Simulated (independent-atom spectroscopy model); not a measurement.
Simulated: angle-resolved photoelectron peak ratio of a uniform film on a substrate, with effective attenuation lengths from TPP-2M inelastic mean free paths (nominal band gaps) corrected for elastic scattering by the single-scattering albedo, Dirac-Hartree-Slater cross sections, magic-angle geometry in the dipole approximation. Angles are from the surface normal. Film LiNbO₃ (4.57 g/cm³) on SiO₂ (2.2 g/cm³), photon energy 1486.7 eV, peaks Nb 3p3/2 (film) and Si 2s (substrate).

Attenuation lengths: 1.93 nm for the film peak in the film, 2.23 nm for the substrate peak in the film and 3.46 nm in the substrate.

Question: The model is R = R∞·[1 − exp(−d/(L_f cos θ))]/exp(−d/(L_s cos θ)), with L_f and L_s the lengths of the film and substrate peaks in the film, and R∞ = 2.744 the ratio of the two bulk signals. How thick is the film?

| emission angle (°) | film/substrate ratio |
| --- | --- |
| 0 | 16.8 |
| 10 | 17.4 |
| 20 | 19.4 |
| 30 | 23.5 |
| 40 | 32.1 |
| 45 | 40.1 |
| 50 | 53.3 |
| 55 | 77.4 |

Answer: d = 4.3 nm. At normal emission 1 − exp(−d/L_f) = 0.892 and exp(−d/L_s) = 0.145, which gives R ≈ 16.8.
